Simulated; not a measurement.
MgSe:
```xyz
2
Lattice="0.0000 2.7542 2.7542 2.7542 0.0000 2.7542 2.7542 2.7542 0.0000" Properties=species:S:1:pos:R:3 pbc="T T T"
Se     0.0000     0.0000     0.0000
Mg     2.7542     2.7542     2.7542
```

Tensor components refer to the Cartesian frame of this cell.

**Question.** Give the high-frequency dielectric tensor and the Born effective charge tensors of the independent atoms from DFPT, DFT-PBE with PAW potentials.

**Answer.** 
ε∞:
```
6.62  0.00  0.00
0.00  6.62  0.00
0.00  0.00  6.62
```
Z* of atom 1 (Se), rows: field, columns: displacement, in e:
```
-2.48   0.00   0.00
 0.00  -2.48   0.00
 0.00   0.00  -2.48
```
Z* of atom 2 (Mg), rows: field, columns: displacement, in e:
```
2.48  0.00  0.00
0.00  2.48  0.00
0.00  0.00  2.48
```

Static charges for comparison (Bader): Se1 -1.64, Mg2 +1.64 e. Born charges measure polarisation by displacement and can exceed these by far.

Space group Fm-3m (rock salt). The cell was relaxed with PBE under the symmetry of its start. Scalar-relativistic: spin–orbit coupling is off unless named, which matters more the heavier the elements.

Potentials: the later of the program's two PAW sets.
